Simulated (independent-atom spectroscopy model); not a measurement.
## X-ray reflectivity of MoSe₂ / Cr / Al₂O₃

Calculated: specular X-ray reflectivity by Parratt recursion with Névot-Croce roughness and Henke factors; no beam divergence or background; θ is the grazing angle of incidence, not 2θ. Photon energy 8047.8 eV; layers from the top.

```tsv
layer	density (g/cm³)	thickness (nm)	roughness of its top (nm)
MoSe₂	5.89	9.74	0.93
Cr	6.22	4.71	0.65
Al₂O₃	3.95	substrate	0.29
```

(θ (°), log₁₀ R): (0.100, -0.01), (0.150, -0.02), (0.200, -0.03), (0.250, -0.05), (0.300, -0.15), (0.350, -0.44), (0.400, -1.13), (0.450, -2.42), (0.500, -1.84), (0.550, -1.73), (0.600, -1.93), (0.650, -2.42), (0.700, -3.35), (0.750, -3.34), (0.800, -2.95), (0.850, -2.96), (0.900, -3.25), (0.950, -3.87), (1.000, -4.34), (1.050, -3.84), (1.100, -3.68), (1.150, -3.81), (1.200, -4.22), (1.250, -5.18), (1.300, -4.87), (1.350, -4.36), (1.400, -4.24), (1.450, -4.35), (1.500, -4.65), (1.550, -5.12), (1.600, -5.29), (1.650, -5.07), (1.700, -4.99), (1.750, -5.10), (1.800, -5.35), (1.850, -5.64), (1.900, -5.66), (1.950, -5.54), (2.000, -5.49), (2.050, -5.54), (2.100, -5.64), (2.150, -5.73), (2.200, -5.75), (2.250, -5.75), (2.300, -5.77), (2.350, -5.83), (2.400, -5.92), (2.450, -6.00), (2.500, -6.07), (2.550, -6.12), (2.600, -6.18), (2.650, -6.24), (2.700, -6.31), (2.750, -6.37), (2.800, -6.42), (2.850, -6.46), (2.900, -6.51), (2.950, -6.55), (3.000, -6.60), (3.050, -6.65)

The reflectivity stays below one half from 0.35° on. Away from its ends the grid shows 6 minima deeper than 0.02 in log₁₀ R, and log₁₀ R is -6.6 at 3.05°.
